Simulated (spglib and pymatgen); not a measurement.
## ZrGe₂ in Cmcm

Space group Cmcm (No. 63); a = 3.8114 Å, b = 15.2274 Å, c = 3.7743 Å, α = β = γ = 90.00°

| atom | site | symmetry | x | y | z |
|---|---|---|---|---|---|
| Zr | 4c | m2m | 0.0000 | 0.1063 | 0.7500 |
| Ge | 4c | m2m | 0.0000 | 0.5576 | 0.2500 |
| Ge | 4c | m2m | 0.0000 | 0.2502 | 0.2500 |

The cell is strained by -2 % along [001]; perpendicular directions and fractional coordinates are kept.

Task: What space group results, and how do the sites split?

Result: Orthorhombic, point group mmm (order 8, from 8), Pearson symbol oS12. Sites in one of the equivalent settings:

Space group Cmcm (No. 63); a = 3.811 Å, b = 15.227 Å, c = 3.699 Å, α = 90.00°, β = 90.00°, γ = 90.00°

```tsv
atom	site	symmetry	x	y	z
Zr	4c	m2m	0.0000	0.1063	0.7500
Ge	4c	m2m	0.0000	0.5576	0.2500
Ge	4c	m2m	0.0000	0.2502	0.2500
```

The structure is the DFT-relaxed one (GGA, GGA+U or r2SCAN) of Materials Project entry mp-2430. By spglib and pymatgen, symprec 0.01 Å.
